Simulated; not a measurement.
SrGa2H2:
Space group P-3m1 (No. 164); a = b = 4.352 Å, c = 4.577 Å, α = β = 90.00°, γ = 120.00°

```csv
atom,site,symmetry,x,y,z
Ga,2d,3m.,0.3333,0.6667,0.4656
H,2d,3m.,0.3333,0.6667,0.0956
Sr,1a,-3m.,0.0000,0.0000,0.0000
```

Relaxed at zero pressure with the unnamed program at the PBEsol level (PAW).

Problem. The volume is raised by 3 % and shape and atoms relax at that volume. What pressure results, and how do the axes share the change?

Solution. -1.3 GPa; a 0.6 %, b 0.6 %, c 1.7 %; the energy rises by 2 meV/atom.

Problem. Give the new structure.

Solution. 
Space group P-3m1 (No. 164); a = 4.380 Å, b = 4.380 Å, c = 4.654 Å, α = 90.00°, β = 90.00°, γ = 120.00°

```json
[
 {"atom": "Ga", "site": "2d", "symmetry": "3m.", "x": "0.3333", "y": "0.6667", "z": "0.4657"},
 {"atom": "H", "site": "2d", "symmetry": "3m.", "x": "0.3333", "y": "0.6667", "z": "0.1009"},
 {"atom": "Sr", "site": "1a", "symmetry": "-3m.", "x": "0.0000", "y": "0.0000", "z": "0.0000"}
]
```

The phase is kept; no other phase was compared at this pressure.

The workflow started from an entry of the Crystallography Open Database (COD). Its standing as an ambient phase is unchecked. The cell was relaxed with PBEsol under the symmetry of its start; of distortions, only those at the zone centre were tested.

Potentials: the later of the program's two PAW sets.
